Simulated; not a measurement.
As2Ru:
```cif
data_As4Ru2
_chemical_formula_sum 'As4 Ru2'
_space_group_name_H-M_alt 'P 1'
_space_group_IT_number 1
_cell_length_a 5.48287
_cell_length_b 6.23879
_cell_length_c 3.01018
_cell_angle_alpha 90.000
_cell_angle_beta 90.000
_cell_angle_gamma 90.000
loop_
_space_group_symop_operation_xyz
  'x, y, z'
loop_
_atom_site_label
_atom_site_type_symbol
_atom_site_fract_x
_atom_site_fract_y
_atom_site_fract_z
_atom_site_occupancy
As1 As 0.32904 0.86540 0.50000 1
As2 As 0.67096 0.13460 0.50000 1
As3 As 0.82904 0.63460 0.00000 1
As4 As 0.17096 0.36540 0.00000 1
Ru1 Ru 0.50000 0.50000 0.50000 1
Ru2 Ru 0.00000 0.00000 0.00000 1
```

Relaxed with PBE.

Q: Which orbitals make up the states near the band edges in PBE (plane waves, PAW)?

A: Top 1 eV of the valence band: Ru 4d 59 %, As 4p 37 %. Bottom 1 eV of the conduction band: Ru 4d 58 %, As 4p 35 %. Projections are on Löwdin-orthogonalised atomic valence shells; empty p or d shells of many metals are not among them.

Q: Tabulate the density of states.

A: States/eV per cell of 6 atoms, in 0.25 eV bins, energy from the valence-band maximum.

| E (eV) | total | As 4p | Ru 4d | As 4s |
|---|---|---|---|---|
| -7.88 | 0.00 | 0.00 | 0.00 | 0.00 |
| -7.63 | 0.00 | 0.00 | 0.00 | 0.00 |
| -7.38 | 0.00 | 0.00 | 0.00 | 0.00 |
| -7.13 | 0.00 | 0.00 | 0.00 | 0.00 |
| -6.88 | 0.00 | 0.00 | 0.00 | 0.00 |
| -6.63 | 0.00 | 0.00 | 0.00 | 0.00 |
| -6.38 | 0.00 | 0.00 | 0.00 | 0.00 |
| -6.13 | 0.00 | 0.00 | 0.00 | 0.00 |
| -5.88 | 0.41 | 0.28 | 0.10 | 0.01 |
| -5.63 | 1.92 | 1.37 | 0.40 | 0.04 |
| -5.38 | 2.94 | 2.06 | 0.65 | 0.07 |
| -5.13 | 3.78 | 2.47 | 0.97 | 0.11 |
| -4.88 | 3.96 | 2.56 | 1.06 | 0.10 |
| -4.63 | 3.84 | 2.41 | 1.12 | 0.11 |
| -4.38 | 4.44 | 2.52 | 1.61 | 0.13 |
| -4.13 | 4.02 | 2.11 | 1.62 | 0.14 |
| -3.88 | 3.40 | 1.58 | 1.60 | 0.11 |
| -3.63 | 4.71 | 2.20 | 2.24 | 0.13 |
| -3.38 | 4.52 | 2.13 | 2.10 | 0.15 |
| -3.13 | 4.18 | 2.02 | 1.87 | 0.13 |
| -2.88 | 6.02 | 2.61 | 3.05 | 0.16 |
| -2.63 | 5.10 | 2.22 | 2.57 | 0.15 |
| -2.38 | 4.97 | 2.08 | 2.56 | 0.17 |
| -2.13 | 4.70 | 1.76 | 2.65 | 0.15 |
| -1.88 | 6.18 | 2.05 | 3.81 | 0.15 |
| -1.63 | 7.80 | 2.12 | 5.29 | 0.19 |
| -1.38 | 9.05 | 2.34 | 6.31 | 0.18 |
| -1.13 | 4.32 | 1.43 | 2.67 | 0.09 |
| -0.88 | 6.15 | 2.36 | 3.47 | 0.13 |
| -0.63 | 5.55 | 2.13 | 3.16 | 0.10 |
| -0.38 | 8.74 | 3.01 | 5.42 | 0.13 |
| -0.13 | 1.32 | 0.58 | 0.69 | 0.02 |
| 0.12 | 0.00 | 0.00 | 0.00 | 0.00 |
| 0.37 | 0.01 | 0.00 | 0.00 | 0.00 |
| 0.62 | 0.60 | 0.21 | 0.37 | 0.02 |
| 0.87 | 2.39 | 0.78 | 1.43 | 0.13 |
| 1.12 | 3.87 | 1.27 | 2.34 | 0.17 |
| 1.37 | 2.89 | 1.14 | 1.52 | 0.15 |
| 1.62 | 1.54 | 0.74 | 0.61 | 0.15 |
| 1.87 | 1.63 | 0.79 | 0.58 | 0.22 |
| 2.12 | 2.21 | 1.02 | 0.80 | 0.31 |
| 2.37 | 3.09 | 1.41 | 1.14 | 0.41 |
| 2.62 | 5.64 | 2.57 | 2.16 | 0.61 |
| 2.87 | 3.77 | 2.03 | 1.20 | 0.31 |
| 3.12 | 3.40 | 2.02 | 0.88 | 0.24 |
| 3.37 | 3.84 | 2.36 | 0.87 | 0.23 |
| 3.62 | 3.79 | 2.48 | 0.73 | 0.20 |
| 3.87 | 4.58 | 3.11 | 0.81 | 0.23 |
| 4.12 | 2.71 | 1.99 | 0.38 | 0.13 |
| 4.37 | 2.19 | 1.57 | 0.36 | 0.08 |
| 4.62 | 2.61 | 1.84 | 0.44 | 0.07 |
| 4.87 | 3.38 | 2.36 | 0.57 | 0.08 |
| 5.12 | 3.99 | 2.82 | 0.68 | 0.08 |

Space group Pnnm. The first step of the workflow began from a Materials Project structure, measured or hypothetical; the Crystallography Open Database files this formula in space group No. 58, but the cells were not matched. Whether it is the stable phase at ambient conditions was not checked. The cell was relaxed with PBE under the symmetry of its start; whether a distortion lowers the energy is not shown. The run is not spin-polarised. Scalar-relativistic: spin–orbit coupling is off unless named, which matters more the heavier the elements.

Potentials: the later of the program's two PAW sets.
